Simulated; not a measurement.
The relaxed structure here is a generated cell of GaSb: the first start was made by placing the elements on the sites of a structure type, and the end was not matched to a known phase here, so it may be hypothetical. Known forms of GaSb include space group No. 216.

One stationary structure of GaSb. Space group P6₃/mmc (No. 194), AFLOW prototype AB_hP8_194_ad_f (B_i, as in TiAs). Level of theory: r2SCAN (plane waves to 500 eV, PAW, scalar-relativistic).

Space group P6₃/mmc (No. 194); a = 3.9889 Å, b = 3.9889 Å, c = 13.8164 Å, α = 90.00°, β = 90.00°, γ = 120.00°

```json
[
 {"atom": "Ga", "site": "4f", "symmetry": "3m.", "x": "0.3333", "y": "0.6667", "z": "0.1250"},
 {"atom": "Sb", "site": "2a", "symmetry": "-3m.", "x": "0.0000", "y": "0.0000", "z": "0.0000"},
 {"atom": "Sb", "site": "2d", "symmetry": "-6m2", "x": "0.6667", "y": "0.3333", "z": "0.2500"}
]
```

Volume per atom: 23.80 Å³
Band gap: zero (metallic)
Density of states at the Fermi level: about 0.61 states/eV/atom (0.05 eV Fermi–Dirac broadening, 13×13×4 k-mesh)
Shortest distances: Ga–Sb 2.88 Å; Ga–Ga 3.45 Å
k-mesh: 13×13×4

Band energies at high-symmetry points (eV from the Fermi level; labels of this space group; no spin-orbit coupling), from −5 eV up to 3.9 eV:

```
point                                                                                           energies
-----  -------------------------------------------------------------------------------------------------
Γ      -4.89 -4.80 -0.37 0.07 0.29 0.29 0.43 0.43 0.60 0.60 0.84 0.84 2.37 3.12 3.23 3.23 3.57 3.70 3.70
M         -4.91 -4.83 -4.05 -2.24 -1.64 -1.54 -1.42 -1.35 -1.35 -1.19 0.52 1.45 1.91 2.43 2.51 3.03 3.22
K                             -4.45 -3.68 -3.68 -3.21 -3.21 -3.07 -2.83 -0.11 -0.07 -0.07 1.06 1.06 2.29
A            -2.52 -2.52 0.34 0.34 0.34 0.34 0.74 0.74 0.74 0.74 1.68 1.68 3.32 3.32 3.46 3.46 3.46 3.46
L              -3.43 -3.43 -2.99 -2.99 -2.01 -2.01 -0.32 -0.32 -0.08 -0.08 0.84 0.84 3.50 3.50 3.64 3.64
H              -4.24 -4.24 -4.05 -4.05 -2.10 -2.10 -1.38 -1.38 -1.36 -1.36 2.65 2.65 3.39 3.39 3.89 3.89
```

No spin polarisation in the result.

The run could not lose the symmetry of its start; a randomly shaken copy of 8 atoms returns to this structure.
